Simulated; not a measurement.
**CoPdO₂, one structure, two calculations**

Cell: an entry of the Crystallography Open Database (COD), its atoms then relaxed with PBE in this cell.

```
Co Pd O
1.0
     1.42250    0.82128    5.96000
    -1.42250    0.82128    5.96000
     0.00000   -1.64256    5.96000
Co Pd O
1 1 2
Direct
  0.50000 0.50000 0.50000
  0.00000 0.00000 0.00000
  0.11260 0.11260 0.11260
  0.88740 0.88740 0.88740
```

Sites (sets of like atoms) are named by element and the number of their first atom in this list.

First run. Method: Kohn–Sham DFT, PBE, plane waves and PAW, scalar-relativistic, collinear spin, 420 eV cutoff, Γ-centred 13×13×13 k-points, Fermi–Dirac smearing 0.05 eV. Start moments as typed (μB): 3 on each Co, none on the rest.

| site | atom | V_zz (10²¹ V/m²) | η |
| --- | --- | --- | --- |
| Co | 1 | 1.29 | 0.00 |
| Pd | 2 | 5.69 | 0.00 |
| O | 3 | 3.14 | 0.00 |

Second run. The same atoms and settings, except that the cutoff is 550 eV.

**Question.** What does the second run give?

**Answer.** 

```csv
site,atom,V_zz,η,change of V_zz
Co,1,1.29,0.00,0.00
Pd,2,5.96,0.00,+0.27
O,3,3.14,0.00,0.00
```

The largest change of V_zz is on Pd, from 5.69 to 5.96. In per cent, |V_zz| changes by +5 on Pd, 0 on O (all sites that start above 2).

With no gap above 0.1 eV, as in a metal, the gradients can converge slowly in k. Without spin–orbit coupling (the program notes it for Pd) the gradients can shift by some per cent, and by up to a factor of two, as the program warns. Semilocal functionals can leave a metal where correlation in the d or f shell opens a gap in the real compound, and that would change the values at and beside Co. With these PAW files V_zz is typically within 2 to 3 % of all-electron values, but misses above 10 % occur on Co, Pd. The start moments die out, and the run ends without spin.

Time and hardware: of two timed runs behind this (inputs of 4 atoms), the shorter took 87 s of wall time and the longer 2.8 min, on one thread of Arm Neoverse V1. Launch command: `dft run input.yaml --threads 1 --pin off --max-ram 3072MiB --backend cpu --events-out ev --progress --plain --runs-dir out`. The hosts were shared, so the times are rough. The program was a development build.
